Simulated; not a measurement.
ZnSnN$_{2}$ in space group Pna2_1 (No. 33; Zn on 4a, Sn on 4a, N on 4a, N on 4a) under volume change, DFT-r²SCAN with PAW potentials, shape and atoms relaxed at each volume.

| V (Å³/atom) | E − E(relaxed) (meV/atom) | P (GPa) | gap on the k-mesh (eV) |
|---|---|---|---|
| 12.256 | ___ | ___ | ___ |
| 12.660 | ___ | ___ | ___ |
| 13.064 | 6.0 | 4.93 | 0.61 |
| 13.468 | 0.0 | 0.00 | 0.53 |
| 13.872 | 5.4 | -4.17 | 0.45 |
| 14.276 | 20.5 | -7.72 | 0.37 |
| 14.680 | 43.9 | -10.71 | 0.30 |

Complete the blanks.


- 12.660, E − E(relaxed) (meV/atom): 25.6
- 12.660, P (GPa): 10.75
- 12.660, gap on the k-mesh (eV): 0.68
- 12.256, E − E(relaxed) (meV/atom): 61.1
- 12.256, P (GPa): 17.61
- 12.256, gap on the k-mesh (eV): 0.76

What does a third-order Birch–Murnaghan fit give for V₀, B₀ and B′?

V₀ = 13.47 Å³/atom, B₀ = 151 GPa, B′ = 4.5.

How does the gap respond to pressure near equilibrium?

dE_g/d ln V ≈ -2.6 eV, so dE_g/dP = −(dE_g/d ln V)/B₀ ≈ 17 meV/GPa (for the gap sampled on this mesh).

The r²SCAN relaxation kept the symmetry of its start. Scalar-relativistic: spin–orbit coupling is off unless named, which matters more the heavier the elements.

Potentials: the later of the program's two PAW sets.
